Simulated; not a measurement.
Simulated powder pattern, Mo Kα, λ = 0.71073 Å (kinematic, ideal powder, no thermal factors, no anomalous dispersion; the 30 strongest lines at most, above 1 %, up to 2θ = 45°):

```tsv
2θ (°)	I/Imax (%)
9.83	4.9
13.92	100
17.07	50
19.73	28
22.09	42
24.23	7.8
28.05	5.4
29.78	40
31.44	27
33.01	8.7
35.98	3.2
37.39	9.9
40.08	4.3
41.37	9.4
42.63	11
43.85	1.0
```

The pattern belongs to a structure relaxed with PBE in a plane-wave PAW code.

Task: Pick the material that matches.
A. BAs, zinc blende
B. GeSe, P6_3mc (Ge on 2a, Ge on 2b, Se on 2a, Se on 2b)
C. CaB6, Pm-3m (Ca on 1a, B on 6f)
D. Mg, dhcp (α-La type)

Result: C, CaB6, Pm-3m (Ca on 1a, B on 6f)

Task: Give the lattice parameters.

Result: a = 4.148 Å.

Symmetry was held in the PBE relaxation.

Potentials: the later of the program's two PAW sets.
